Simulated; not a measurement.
CsLiWO$_{4}$, in the lowest of the structures calculated here: I-4 (No. 82), tI14; a = 5.9001 Å, b = 5.9001 Å, c = 8.1611 Å, α = 90.00°, β = 90.00°, γ = 90.00°; Cs 2a (0.000, 0.000, 0.000); Li 2c (0.000, 0.500, 0.250); W 2b (0.000, 0.000, 0.500); O 8g (0.074, 0.235, 0.374). Method: PBEsol (plane waves to 420 eV, PAW, scalar-relativistic). Element references, the lowest calculated here: Cs (Im-3m), W (Im-3m), Li (Fm-3m, not the ambient form), O (C2/m, ferromagnetic, forced by one molecule a cell; α-O2 is antiferromagnetic); gases are represented by their molecular solids.

Total energies (eV/atom, σ → 0; comparable only within this code, potentials and settings):

| phase | E (eV/atom) |
|---|---|
| CsLiWO4 (I-4) | -2613.496 |
| Cs (Im-3m) | -5585.796 |
| W (Im-3m) | -10256.563 |
| Li (Fm-3m) | -203.001 |
| O (C2/m) | -558.291 |
| Li2O (Fm-3m) | -323.294 |

### Question
What is the formation energy of this I-4 form of CsLiWO4 from the elements?

### Answer
E_f = -2613.496 − [1 × (-5585.796) + 1 × (-203.001) + 1 × (-10256.563) + 4 × (-558.291)] / 7 = -2.28 eV/atom (-16.0 eV per formula unit).

Static energies, no anion corrections, no zero-point energy. Values are rounded to 0.01 eV/atom. Spin-orbit coupling is missing from these energies, which matters for elements this heavy. The compounds carry no spin polarisation.
